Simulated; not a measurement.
Method: LDA, scalar-relativistic; collinear spin; PAW, 420 eV, 12×12×6 k-mesh, Gaussian smearing of 0.05 eV. The datasets are the program's generated set soft_2.

A compound X2O has these computed properties.

| Item | Value |
| --- | --- |
| Space group | P-3m1 (No. 164) |
| Conventional cell | a = 3.282 Å, b = 3.282 Å, c = 5.938 Å, α = 90.00°, β = 90.00°, γ = 120.00° |
| Volume | 18.47 Å³/atom |
| Band gap | zero (metallic) |
| Density of states at the Fermi level | about 0.8 states/(eV·atom) |
| Magnetic state | non-magnetic (the starting moments died out) |
| Site spin moments | none |
| f electrons (orthogonalised atomic orbitals) | X 1.79 |
| Formation energy from the elements (0 K, uncorrected) | -1.53 eV/atom |

Sites: X on 2d, O on 1a.

Question: Which element is X?
A. Bi
B. Ra
C. Th
D. Pa

Answer: D. X is Pa, so the compound is Pa2O.

The start was a prototype's sites filled with these elements, not a measured cell.

For elements this heavy, spin–orbit coupling would shift levels and gaps; it isn't included here. The run wasn't fully tested for a lower electronic state. The starting moments died out; a magnetic state reached from other starts isn't excluded.

Run time: the run behind this (3 atoms in its input, 2 SCF iterations) needed 43 s on 4 threads (processor not recorded). Launch command: `dft run input.yaml --threads 4 --pin off --max-ram 4096MiB --backend cpu --events-out ev --progress --plain --runs-dir out`. The program was a development build.
